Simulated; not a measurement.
WS$_{2}$:
```
WS2
1.0
    3.21437     0.00000     0.00000
   -1.60718     2.78372     0.00000
    0.00000     0.00000     7.10935
W S
1 2
Cartesian
  0.00000   0.00000   0.00000
  0.00000   1.85581   1.57391
  1.60718   0.92791   5.53545
```

Relaxed with PBE. Special points in fractions of this cell's reciprocal vectors: Γ (0.000, 0.000, 0.000); M (0.500, 0.000, 0.000); K (0.333, 0.333, 0.000); A (0.000, 0.000, 0.500); L (0.500, 0.000, 0.500); H (0.333, 0.333, 0.500).

List the band energies nearest the Fermi level at these points for DFT-PBE with PAW potentials.

In eV from the Fermi level; about four levels below and three above (degenerate sets whole), none deeper than 8.9 eV; points with the same levels are listed once.

```csv
k,below,above
Γ,-0.86 -0.86 -0.61 -0.61,3.33 3.33 4.79
M,-4.35 -3.36 -2.13 -2.02,1.52 2.21 3.75
K,-5.96 -5.96 -4.21 -4.21 -4.01,0.73 0.73 0.77
A,-0.86 -0.86 -0.62 -0.62 -0.58,3.36 3.36 5.30
L,-4.36 -3.11 -2.27 -1.99,1.52 2.22 3.69
H,-5.96 -5.96 -4.19 -4.19 -4.09,0.54 0.54 0.77
```

Space group P-3m1 (CdI2 type). The cell is a constructed one: a structure type filled with these elements; the Crystallography Open Database copy checked does not list it. It is not the phase usual at ambient conditions (space group No. 194). The cell was relaxed with PBE under the symmetry of its start; whether a distortion lowers the energy is not shown. No spin polarisation was allowed. A crystal of weakly bound layers computed without a dispersion correction: the cell and the soft elastic constants depend strongly on that. Spin–orbit coupling is left out wherever it is not named.

Potentials: the later of the program's two PAW sets.
